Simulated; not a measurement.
Property card for TeO2

TeO$_{2}$:
```xyz
12
Lattice="4.2952 0.0000 0.0000 0.0000 4.9404 0.0000 0.0000 0.0000 8.5650" Properties=species:S:1:pos:R:3 pbc="T T T"
Te     1.5582     0.1397     5.1526
Te     0.5894     4.8007     0.8701
Te     3.7058     2.3305     3.4124
Te     2.7370     2.6099     7.6949
O      3.3417     0.6939     4.6256
O      3.1011     4.2464     0.3431
O      1.1941     1.7762     3.9394
O      0.9535     3.1641     8.2219
O      0.7755     3.8089     2.4434
O      1.3721     1.1314     6.7259
O      2.9231     3.6016     6.1216
O      3.5197     1.3388     1.8391
```

Space group P2_12_12_1 (No. 19); conventional cell a = 4.295 Å, b = 4.940 Å, c = 8.565 Å, α = β = γ = 90.00°.

Method: PBEsol (plane waves, PAW). Geometry: relaxed at this level of theory. Other levels are named where they apply.

Cell and energy:

- Volume per atom = 15.15 Å³
- Density = 5.83 g/cm³
- Formation energy from the elements (no fitted shifts) = -1.01 eV/atom

Electronic structure:

* **Band gap**: 2.92 eV (indirect)
* **Valence-band maximum**: on the Γ–X line, 46 % of the way from Γ (k = 0.229, 0.000, 0.000 in fractions of the reciprocal vectors)
* **Conduction-band minimum**: off the standard path, at k = (0.367, 0.292, 0.000) in fractions of the reciprocal vectors
* **Smallest direct gap on the standard path**: 3.04 eV
* **Electron effective mass**: 0.42, 0.70, 0.86 mₑ (principal values)
* **HSE06 gap on the PBEsol cell**: 4.12 eV
* **Gap with spin–orbit coupling**: 2.79 eV

Mechanics:

* **Bulk modulus (Birch–Murnaghan fit)**: 23.3 GPa
* **Pressure derivative B′**: 5.9

The first step of the workflow began from a Materials Project structure, measured or hypothetical; the Crystallography Open Database files this formula in space group No. 19, but the cells were not matched. Its standing as an ambient phase is unchecked. The cell was relaxed with PBEsol under the symmetry of its start; whether a distortion lowers the energy is not shown. The references are the lowest solids computed at this level, not always the standard phases (solids in place of the gases). Scalar-relativistic: spin–orbit coupling is off unless named, which matters more the heavier the elements.

Potentials: the earlier of the program's two PAW sets. The files were generated under PBE; for other functionals the program regenerates the frozen cores, and for LDA and PBEsol the local potential too.
